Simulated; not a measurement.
TiPbO$_{3}$:
```cif
data_O3PbTi
_chemical_formula_sum 'Ti1 Pb1 O3'
_space_group_name_H-M_alt 'P 1'
_space_group_IT_number 1
_cell_length_a 3.85877
_cell_length_b 3.85877
_cell_length_c 4.26962
_cell_angle_alpha 90.000
_cell_angle_beta 90.000
_cell_angle_gamma 90.000
loop_
_space_group_symop_operation_xyz
  'x, y, z'
loop_
_atom_site_label
_atom_site_type_symbol
_atom_site_fract_x
_atom_site_fract_y
_atom_site_fract_z
_atom_site_occupancy
Ti1 Ti 0.50000 0.50000 0.58316 1
Pb1 Pb 0.00000 0.00000 0.12350 1
O1 O 0.00000 0.50000 0.49396 1
O2 O 0.50000 0.00000 0.49396 1
O3 O 0.50000 0.50000 0.99563 1
```

Relaxed with PBEsol. PBEsol in a plane-wave PAW code gives a gap of 1.71 eV.

Task: What gap does HSE06 give on the same cell (PAW)?

Result: 2.94 eV, 1.24 eV more. The hybrid was solved on a coarser mesh and at special points; its gap is the smallest among all of these.

Cost on shared cores: the PBEsol run (SCF on a 7×7×7 mesh, then bands and DOS) around 100 core-seconds (rough), the HSE06 run (SCF on 4×4×4, then a few points) very roughly 120 core-seconds; the tasks are unlike.

Space group P4mm. Symmetry was held in the PBEsol relaxation; of distortions, only those at the zone centre were tested. The run is not spin-polarised. Scalar-relativistic: spin–orbit coupling is off unless named, which matters more the heavier the elements.

Potentials: the earlier of the program's two PAW sets. The files were generated under PBE; for other functionals the program regenerates the frozen cores, and for LDA and PBEsol the local potential too.
